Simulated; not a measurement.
P2Pd:
```
P2Pd
1.0
    3.44646     2.93253     0.00000
   -3.44646     2.93253     0.00000
   -3.09283     0.00000     5.00796
P Pd
4 2
Direct
  0.31033   0.93784   0.33400
  0.68967   0.06216   0.66600
  0.93784   0.31033   0.16600
  0.06216   0.68967   0.83400
  0.00000   0.50000   0.50000
  0.50000   0.00000   0.00000
```

Relaxed with r²SCAN. Special points in fractions of this cell's reciprocal vectors: Γ (0.000, 0.000, 0.000); A (0.000, 0.000, 0.500); I2 (0.346, 0.346, 0.500); I (-0.346, 0.654, 0.500); M2 (-0.500, 0.500, 0.500); Y (0.500, 0.500, 0.000); L2 (0.000, 0.500, 0.500); V2 (0.000, 0.500, 0.000).

Problem. List the band energies nearest the valence-band maximum at these points for r²SCAN in a plane-wave PAW code.

Solution. In eV from the valence-band maximum; about four levels below and three above (degenerate sets whole), none deeper than 8.9 eV; points with the same levels are listed once.

```
k                     below                above
--  -----------------------  -------------------
Γ   -2.60 -2.53 -1.50 -0.18       1.27 2.51 2.75
A   -2.27 -2.27 -1.22 -1.22  1.84 1.84 3.16 3.16
I2  -2.20 -2.20 -1.35 -1.35  1.85 1.85 3.93 3.93
M2  -2.06 -2.06 -1.68 -1.68  2.62 2.62 4.58 4.58
Y   -2.61 -2.52 -1.68 -0.52       2.10 2.85 3.13
L2  -2.29 -0.71 -0.68 -0.23       0.78 1.32 1.69
V2  -2.15 -1.69 -1.51 -1.04       1.82 2.07 2.76
```

Space group C2/c. The workflow started from a Materials Project entry (that database holds measured and hypothetical structures alike); the Crystallography Open Database copy checked does not list it. Its standing as an ambient phase is unchecked. Symmetry was held in the r²SCAN relaxation; its stability against distortions is not shown here. No spin polarisation was allowed. Spin–orbit coupling is left out wherever it is not named.

Potentials: the later of the program's two PAW sets.
